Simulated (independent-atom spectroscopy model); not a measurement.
# Simulated characterisation of Ba₂SrTi₃O₉

Density 5.519 g/cm³ (from a DFT-relaxed cell); formula mass 650 g/mol; mass fractions Ba 42.3 %, Sr 13.5 %, Ti 22.1 %, O 22.2 %.

**X-ray fluorescence.** Calculated with the Sherman equation for a thick sample under monochromatic light: primary fluorescence only, ideal detector. Only a fixed set of main lines is modelled (Kα, Kβ; from Sc Lℓ, Lη, Lα, Lβ1-4,6,15, Lγ1-3; from Gd Mα and Mβ, which are rough), and Siegbahn partners within 80 eV are merged at their weighted mean. Lines under 1 keV or 0.3 % are left out.

Conditions: 30 keV photons, incidence 30°, take-off 60° from the surface.

```csv
energy (keV),assignment,relative intensity,depth (μm)
4.465,"Ba Lα1,2",1.8,6.0
4.509,"Ti Kα1,2",2.9,6.1
4.827,Ba Lβ1,1.4,7.2
4.897,"Ba Lβ3,4",1.1,7.5
4.932,"Ti Kβ1,3",0.47,7.6
14.142,"Sr Kα1,2",100.0,27
15.832,"Sr Kβ1,3",19.7,33
16.085,Sr Kβ2,2.6,34
```

The depth is the 1/e sampling depth of each line in this geometry.

**Photoelectron survey.** Simulated without chemical shifts from Dirac-Slater cross sections, dipole angular factors and TPP-2M paths; analyser transmission is flat. The TPP-2M gap parameter is set to 0, which shortens the paths if the solid is an insulator. At this photon energy non-dipole terms are ignored and TPP-2M is extrapolated. Listed are full shells bound by more than 14 eV, with kinetic energy above 150 eV and area above 1 % of the strongest (a doublet is listed only if both partners pass the cuts on binding and kinetic energy, and then whole if its stronger partner passes 1 %); Auger lines and the 2s levels of N, O and F are left out, and shallow levels are bands in real solids.

Conditions: photon energy 2984.3 eV, 45° between source and analyser.

```
binding energy (eV)  assignment  relative intensity
               14.8    Ba 5p3/2                 3.5
               17.0    Ba 5p1/2                 1.9
               20.1    Sr 4p3/2                 1.8
               21.6    Sr 4p1/2                0.99
               30.3       Ba 5s                 2.0
               32.6       Ti 3p                 6.2
               38.9       Sr 4s                 1.3
               58.7       Ti 3s                 5.4
               89.9    Ba 4d5/2                19.6
               92.6    Ba 4d3/2                13.8
              134.2    Sr 3d5/2                 5.4
              136.0    Sr 3d3/2                 3.7
              178.6    Ba 4p3/2                23.6
              192.0    Ba 4p1/2                12.5
              253.5       Ba 4s                10.5
              270.0    Sr 3p3/2                14.9
              280.3    Sr 3p1/2                 8.0
              358.7       Sr 3s                 8.1
              453.8    Ti 2p3/2                31.6
              460.2    Ti 2p1/2                16.4
              532.0        O 1s                52.8
              560.9       Ti 2s                33.6
              780.5    Ba 3d5/2               100.0
              795.7    Ba 3d3/2                69.9
             1063.0    Ba 3p3/2                85.6
             1137.0    Ba 3p1/2                43.2
             1293.0       Ba 3s                29.1
             1940.0    Sr 2p3/2                59.1
             2007.0    Sr 2p1/2                30.1
             2216.0       Sr 2s                16.2
```
